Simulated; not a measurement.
Ag:
```
Ag
1.0
    4.62492     0.00000     0.00000
   -2.31246     4.00530     0.00000
    0.00000     0.00000    26.00000
Ag
2
Direct
  0.33333   0.66667   0.50000
  0.66667   0.33333   0.50000
```
The layer is periodic in x and y and isolated along z.

Relaxed with PBE.

Problem. All from DFT-PBE with PAW potentials, unless another level is named. Give the electronic character.

Solution. metallic.

Problem. Next, the gap with spin–orbit coupling?

Solution. none.

Problem. What about the work function?

Solution. 4.73 eV.

Space group P6/mmm (flat honeycomb-type). The layer was typed in or built on a layer type; whether it exists free-standing was not checked. It is flat by the symmetry kept. Symmetry was held in the PBE relaxation. At this level the flat layer is dynamically unstable (imaginary phonons). No spin polarisation was allowed. Spin–orbit coupling is left out wherever it is not named.

Potentials: the later of the program's two PAW sets.
